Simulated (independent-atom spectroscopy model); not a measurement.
Calculated thin-foil intensities (RBEB ionisation, xraylib yields and rates) for an ideal detector. Only a fixed set of main lines is modelled (Kα, Kβ; from Sc Lℓ, Lη, Lα, Lβ1-4,6,15, Lγ1-3; from Gd Mα and Mβ, which are rough), and Siegbahn partners within 80 eV are merged at their weighted mean. Lines under 0.5 % are left out. Conditions: 200 keV beam, spectrum up to 40 keV.

Q: Every element of the compound shows at least one peak. Which elements are present, and in what ratio?

| energy (keV) | relative intensity |
| --- | --- |
| 1.487 | 85.4 |
| 1.554 | 1.1 |
| 4.633 | 4.0 |
| 5.146 | 1.2 |
| 5.228 | 100.0 |
| 5.722 | 43.8 |
| 5.723 | 6.6 |
| 5.829 | 9.9 |
| 5.893 | 0.92 |
| 6.090 | 16.5 |
| 6.604 | 7.4 |
| 6.894 | 3.9 |
| 36.847 | 5.4 |
| 37.361 | 9.8 |

In this model the signal per atom, relative to the largest, is 0.854 for the peak at 1.487, 1.00 for the peak at 5.228.

A: NdAl. Assignments: 1.487 Al Kα1,2, 1.554 Al Kβ1,3, 4.633 Nd Lℓ, 5.146 Nd Lη, 5.228 Nd Lα1,2, 5.722 Nd Lβ1, 5.723 Nd Lβ4, 5.829 Nd Lβ3, 5.893 Nd Lβ6, 6.090 Nd Lβ2,15, 6.604 Nd Lγ1, 6.894 Nd Lγ2,3, 36.847 Nd Kα2, 37.361 Nd Kα1. Intensity over signal per atom gives Al 85.4/0.854 ≈ 100, Nd 100.0/1.00 ≈ 100, in the ratio 1 : 1.
